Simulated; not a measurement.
A starting guess for MoN:

```
CELL_PARAMETERS angstrom
      0.00000     2.17500     2.17500
      2.17500     0.00000     2.17500
      2.17500     2.17500     0.00000
ATOMIC_POSITIONS crystal
  Mo 0.00000 0.00000 0.00000
  N  0.50000 0.50000 0.50000
```
Starting moments (μB, in the order of the atoms Mo N): 2.0 0.0.

**Question.** What pressure does PBE (plane waves, PAW) find here?

**Answer.** -3.2 GPa.

**Question.** Cell and atoms are relaxed under the start's symmetry. What changes?

**Answer.** The volume shrinks by 1.0 % and the energy changes by -1 meV/atom; space group Fm-3m. Structure at the end of this first relaxation, on a coarse k-mesh:
```
CELL_PARAMETERS angstrom
      0.00000     2.16788     2.16788
      2.16788     0.00000     2.16788
      2.16788     2.16788     0.00000
ATOMIC_POSITIONS crystal
  Mo 0.00000 0.00000 0.00000
  N  0.50000 0.50000 0.50000
```

The start of the workflow was typed in or built on a structure type; the Crystallography Open Database copy checked does not list it. COD files the formula under space group No. 186, so this cell is another polymorph or a model. Whether it is the stable phase at ambient conditions was not checked. The PBE relaxation kept the symmetry of its start; its stability against distortions is not shown here. The workflow began spin-polarised and lost its moments.

Potentials: the earlier of the program's two PAW sets.
